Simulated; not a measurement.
The cell whose phonons are given is a generated cell of Be: the first start was made by placing the elements on the sites of a structure type, and the end was not matched to a known phase here, so it may be hypothetical. Known forms of Be include space group No. 194.

Phonons of a relaxed structure of Be by density-functional perturbation theory (low response-accuracy setting, no LO–TO term) at Γ and zone-boundary points with q components 0 or ½ of the primitive reciprocal vectors. Level of theory: r2SCAN (plane waves to 500 eV, PAW, scalar-relativistic). Γ-centred k-mesh 26×26×26, Fermi–Dirac smearing 0.05 eV. The values are rounded to 5 cm⁻¹; in metals and narrow-gap cells they move by 10 % and more with mesh and smearing.

```yaml
crystal:
  lattice:
    - [0.00000, 1.57901, 1.57901]
    - [1.57901, 0.00000, 1.57901]
    - [1.57901, 1.57901, 0.00000]
  atoms:
    - { symbol: Be, position: [0.00000, 0.00000, 0.00000] }
```

Space group Fm-3m (No. 225), fcc (Cu type).

Is this structure dynamically stable at those wavevectors?

No instability shows at these points (nothing beyond 15i cm⁻¹, the threshold used here). Other wavevectors were not sampled, so this does not prove stability.

Give the phonon wavenumbers.


```json
[
 {"q": "Γ", "wavenumbers (cm⁻¹; i marks imaginary)": "0 (×3)"},
 {"q": "L (½, 0, 0)", "wavenumbers (cm⁻¹; i marks imaginary)": "455 (×2), 650"},
 {"q": "X (½, ½, 0)", "wavenumbers (cm⁻¹; i marks imaginary)": "595 (×2), 620"}
]
```

No spin polarisation in the result.
